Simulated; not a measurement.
This cell of ZrO2 (space group Pnma before its atoms were displaced, which lowers the symmetry) is off equilibrium:

```yaml
crystal:
  lattice:
    - [7.58045, 0.00000, 0.00000]
    - [0.00000, 3.39862, 0.00000]
    - [0.00000, 0.00000, 5.34845]
  atoms:
    - { symbol: Zr, position: [0.83070, 0.23038, 0.14527] }
    - { symbol: Zr, position: [0.16930, 0.76962, 0.85473] }
    - { symbol: Zr, position: [0.66930, 0.76962, 0.64527] }
    - { symbol: Zr, position: [0.33070, 0.23038, 0.35473] }
    - { symbol: O, position: [0.11057, 0.24889, 0.10707] }
    - { symbol: O, position: [0.88943, 0.75111, 0.89293] }
    - { symbol: O, position: [0.38943, 0.75111, 0.60707] }
    - { symbol: O, position: [0.61057, 0.24889, 0.39293] }
    - { symbol: O, position: [0.35855, 0.74081, 0.12794] }
    - { symbol: O, position: [0.64145, 0.25919, 0.87206] }
    - { symbol: O, position: [0.14145, 0.25919, 0.62794] }
    - { symbol: O, position: [0.85855, 0.74081, 0.37206] }
```

Computed with LDA (plane waves to 420 eV, PAW, scalar-relativistic). k mesh 4×8×5 (Γ-centred), Fermi-Dirac smearing 0.05 eV. Stress and pressure are positive under compression. This structure of ZrO2 comes from the Materials Project and wasn't matched to a measured cell, so whether it has been observed is unchecked; the measured ambient cells at hand have space group No. 14 or 29 or 137 or 225. ZrO2 is run without spin polarisation. ZrO2 was relaxed with its symmetry unable to fall.

Q: What forces act on the atoms (eV/Å, Cartesian)?

A: 
| atom | Fx | Fy | Fz |
|---|---|---|---|
| Zr1 | 0.015 | 0.685 | 0.027 |
| Zr2 | -0.015 | -0.685 | -0.027 |
| Zr3 | -0.015 | -0.685 | 0.027 |
| Zr4 | 0.015 | 0.685 | -0.027 |
| O5 | -0.031 | 0.009 | 0.038 |
| O6 | 0.031 | -0.009 | -0.038 |
| O7 | 0.031 | -0.009 | 0.038 |
| O8 | -0.031 | 0.009 | -0.038 |
| O9 | -0.005 | 0.055 | -0.020 |
| O10 | 0.005 | -0.055 | 0.020 |
| O11 | 0.005 | -0.055 | -0.020 |
| O12 | -0.005 | 0.055 | 0.020 |

Q: What is the stress tensor (GPa)?

A: 
```
   0.10     1.05     0.00
   1.05     0.28     0.00
   0.00     0.00     0.58
```
The pressure, a third of the trace, is 0.32 GPa.

(A displaced cell: forces are minus the slopes of the energy, force constants its curvatures, and phonons follow from these.)
